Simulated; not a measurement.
B2CO in space group P-4m2 (No. 115; B on 2g, C on 1a, O on 1c) at seven volumes, r²SCAN in a plane-wave PAW code, shape and atoms relaxed at each. One row is withheld.

```json
[
 {"V (Å³/atom)": "5.841", "P (GPa)": "33.51", "gap on the k-mesh (eV)": "2.25"},
 {"V (Å³/atom)": "6.033", "P (GPa)": "20.72", "gap on the k-mesh (eV)": "2.23"},
 {"V (Å³/atom)": "6.226", "P (GPa)": "9.63", "gap on the k-mesh (eV)": "2.21"},
 {"V (Å³/atom)": "6.419", "P (GPa)": "0.00", "gap on the k-mesh (eV)": "2.19"},
 {"V (Å³/atom)": "6.611", "P (GPa)": "-8.35", "gap on the k-mesh (eV)": "2.15"},
 {"V (Å³/atom)": "6.804", "P (GPa)": "-15.62", "gap on the k-mesh (eV)": "2.11"},
 {"V (Å³/atom)": "6.996", "P (GPa)": "?", "gap on the k-mesh (eV)": "?"}
]
```

Problem. Fit the shown pressures and predict the withheld one.

Solution. P = (3/2)B₀(x^(7/2) − x^(5/2))[1 + (3/4)(B′ − 4)(x − 1)] with x = (V₀/V)^(2/3). Least squares on the six rows gives V₀ = 6.419 Å³/atom, B₀ = 298 GPa, B′ = 3.70. At V = 6.996, x = 0.9442 and P = -21.87 GPa. The run itself gave -21.93 GPa.

Problem. Do the same for the gap.

Solution. A parabola in y = ln(V/V₀) gives E_g = 2.18 + (-1.0)y + (-4)y² eV; at y = 0.0861 that is 2.07 eV. The run gave 2.07 eV.

The start of the workflow was typed in or built on a structure type; neither database checked (COD, Materials Project) lists it. Whether it is the stable phase at ambient conditions was not checked. The r²SCAN relaxation kept the symmetry of its start; its stability against distortions is not shown here.

Potentials: the earlier of the program's two PAW sets. The files were generated under PBE; for other functionals the program regenerates the frozen cores, and for LDA and PBEsol the local potential too.
